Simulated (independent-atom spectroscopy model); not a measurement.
## Ion backscattering of Ba₂CdB₆O₁₂

Material: Ba₂CdB₆O₁₂, density 3.978 g/cm³ (from a DFT-relaxed cell). Calculated for a thin film: kinematic factor at the mean atomic weight, Rutherford cross section in the laboratory frame with L'Ecuyer screening, area = atoms × cross section. Energy loss, isotope splitting and nuclear resonances are left out, resolution is ideal, and atoms about as light as the ion give no peak.

Conditions: 2 MeV ⁴He ions, scattering angle 170°.

| energy (keV) | assignment | relative intensity | kinematic factor | cross section (b/sr) |
| --- | --- | --- | --- | --- |
| 427 | B | 1.8 | 0.2136 | 0.0246 |
| 725 | O | 10.9 | 0.3625 | 0.0741 |
| 1736 | Cd | 36.8 | 0.8681 | 3.00 |
| 1781 | Ba | 100.0 | 0.8907 | 4.08 |
